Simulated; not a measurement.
MoS₂ (space group P-6m2)

```xyz
9
Lattice="3.1724 0.0000 0.0000 -1.5862 2.7474 0.0000 0.0000 0.0000 19.2401" Properties=species:S:1:pos:R:3 pbc="T T T"
Mo     0.0000     1.8316     0.0000
Mo     1.5862     0.9158    13.0215
Mo     1.5862     0.9158     6.2186
S      1.5862     0.9158     1.5557
S      1.5862     0.9158    17.6844
S      0.0000     1.8316    14.5777
S      0.0000     1.8316     4.6624
S      0.0000     1.8316     7.7743
S      0.0000     1.8316    11.4658
```

The volume is varied about the relaxed value V₀ at fixed cell shape. The atoms relax within the cell's symmetry.

Calculation: r2SCAN+rVV10 (plane waves to 500 eV, PAW, scalar-relativistic). k mesh 12×12×2 (Γ-centred), Fermi-Dirac smearing 0.05 eV. Energies are smeared free energies. Stress and pressure are positive under compression. With the shape held, the modulus is that of even scaling; a crystal free to change shape is softer. MoS2 is run without spin polarisation. MoS2 was relaxed with its symmetry unable to fall. This structure of MoS2 comes from the Materials Project and wasn't matched to a measured cell, so whether it has been observed is unchecked; the measured ambient cells at hand have space group No. 194. The zero of ΔE is the relaxed starting cell.

```csv
V (Å³/atom),ΔE (meV/atom)
15.652,143.3
16.397,withheld
17.142,30.5
17.888,7.1
18.633,0.0
19.378,6.2
20.124,23.3
20.869,49.4
21.614,82.5
```

### Question
Fit a third-order Birch-Murnaghan form (E₀, V₀, B₀, B₀′ free) to the given rows and predict ΔE at V = 16.397.

### Answer
Least squares on the 8 given rows: ΔE = E₀ + (9V₀B₀/16)·y²·[2 + (B₀′ − 4)y], y = (V₀/V)^(2/3) − 1, with V₀ = 18.630 Å³/atom, B₀ = 71.53 GPa (160.2 GPa = 1 eV/Å³; the term in eV is multiplied by 1000), B₀′ = 4.17, E₀ = -0.04 meV/atom; root-mean-square residual 0.05 meV/atom. At 16.397 the fit gives 74.4 meV/atom; the calculation gives 74.2 meV/atom, so the interpolation is off by 0.2 (+0.3 %). For the pressure the fit gives 11.9 GPa against the computed 11.9 GPa.

(A scan under strain: stresses follow from slopes of the energy per volume, elastic moduli from its curvatures.)
